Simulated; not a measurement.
The relaxed structure here is a generated cell of Ag: the first start was made by placing the elements on the sites of a structure type, and the end was not matched to a known phase here, so it may be hypothetical. Known forms of Ag include space group No. 225.

The end point of a relaxation of Ag. Level of theory: r2SCAN (plane waves to 500 eV, PAW, scalar-relativistic).

```xyz
4
Lattice="4.5981 0.0000 0.0000 -2.2991 3.9821 0.0000 0.0000 0.0000 5.1178" Properties=species:S:1:pos:R:3 pbc="T T T"
Ag     0.0000     0.0000     1.2794
Ag     0.0000     0.0000     3.8383
Ag     0.0000     2.6547     1.2794
Ag     2.2991     1.3274     3.8383
```

**Question.** Determine the symmetry and give the standard cell with its independent sites.

**Answer.** Space group P6₃/mmc (No. 194); a = b = 4.598 Å, c = 5.118 Å, α = β = 90.00°, γ = 120.00°

```tsv
atom	site	symmetry	x	y	z
Ag	2b	-6m2	0.0000	0.0000	0.2500
Ag	2c	-6m2	0.3333	0.6667	0.2500
```

**Question.** Give the shortest distances between elements (the closest pairs, up to four, under 3.6 Å).

**Answer.** Ag–Ag 2.56 Å.

* **Volume per atom**: 23.43 Å³
* **Density**: 7.65 g/cm³
* **Band gap**: zero (metallic)
* **Density of states at the Fermi level**: about 0.30 states/eV/atom (0.05 eV Fermi–Dirac broadening, 12×12×9 k-mesh)

No spin polarisation in the result.

The run could not lose the symmetry of its start: the end is stationary, and may be a saddle point rather than a minimum.

All atoms sit on sites fixed by symmetry, so only the cell could relax.
